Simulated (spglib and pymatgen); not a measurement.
Space group P-3m1 (No. 164); a = b = 4.1957 Å, c = 7.1057 Å, α = β = 90.00°, γ = 120.00°

```
atom  site  symmetry       x       y       z
----  ----  --------  ------  ------  ------
Mg      1a      -3m.  0.0000  0.0000  0.0000
I       2d       3m.  0.3333  0.6667  0.2341
```

Question: Describe the stacking of atomic layers parallel to (012) and the surface mesh of an ideal cut.

Answer: Surface mesh 4.196 Å × 10.164 Å, angle 90.0°, area 42.64 Å². The stacking repeats (up to a lateral shift) every 2.540 Å. Layers (atoms within 0.1 Å grouped), per mesh:

```
layer  height (Å)  atoms  formal charge  gap to next (Å)
-----  ----------  -----  -------------  ---------------
1            0.00      I             -1             0.34
2            0.34     Mg             +2             0.34
3            0.69      I             -1             1.86
```

With formal charges Mg +2, I -1: the layers are charged, but a repeat unit that starts at layer 1 has no dipole, Tasker type II (non-polar for that cut).

Structure: Materials Project mp-23205, relaxed with DFT. By spglib and pymatgen, symprec 0.01 Å.
